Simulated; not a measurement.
Phonons of a relaxed structure of YN by density-functional perturbation theory (low response-accuracy setting, no LO–TO term) at Γ and zone-boundary points with q components 0 or ½ of the primitive reciprocal vectors. Calculation: r2SCAN (plane waves to 500 eV, PAW, scalar-relativistic). Γ-centred k-mesh 14×14×14, Fermi–Dirac smearing 0.05 eV. The values are rounded to 5 cm⁻¹; in metals and narrow-gap cells they move by 10 % and more with mesh and smearing.

```
CELL_PARAMETERS angstrom
      0.00000     2.44782     2.44782
      2.44782     0.00000     2.44782
      2.44782     2.44782     0.00000
ATOMIC_POSITIONS crystal
  N  0.50000 0.50000 0.50000
  Y  0.00000 0.00000 0.00000
```

Space group Fm-3m (No. 225), rock salt type.

```json
[
 {"q": "Γ", "wavenumbers (cm⁻¹; i marks imaginary)": "0 (×3), 200 (×3)"},
 {"q": "L (½, 0, 0)", "wavenumbers (cm⁻¹; i marks imaginary)": "135 (×2), 310, 380 (×2), 570"},
 {"q": "X (½, ½, 0)", "wavenumbers (cm⁻¹; i marks imaginary)": "165 (×2), 230, 300 (×2), 455"}
]
```

What do these wavenumbers say about the structure?

No instability shows at these points (nothing beyond 15i cm⁻¹, the threshold used here). Other wavevectors were not sampled, so this does not prove stability.

No spin polarisation in the result.
